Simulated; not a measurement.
According to PBEsol (plane waves, PAW), Ti$_{2}$Cu in the MoSi2 or CaC2 type structure (I4/mmm) relaxes to a = 2.899 Å, c = 10.591 Å. Its formation energy from the elements is -11 kJ/mol of atoms, with no fitted shifts.

Electronic character: metallic (no gap).

An equation-of-state fit gives a bulk modulus of 136 GPa. The highest mode at Γ lies at 294 cm⁻¹.

The workflow started from a Materials Project entry (that database holds measured and hypothetical structures alike); the Crystallography Open Database copy checked does not list it. Whether it is the stable phase at ambient conditions was not checked. Symmetry was held in the PBEsol relaxation; its stability against distortions is not shown here. The run is not spin-polarised. As this level gives no gap, phonon frequencies hold no LO–TO term and depend on the k-mesh and smearing (Fermi–Dirac, 0.1 eV here). Axis ratios of metals converge slowly with the k-mesh, so a and c are less sure than the volume. The references are the lowest solids computed at this level, not always the standard phases.

Potentials: the later of the program's two PAW sets.
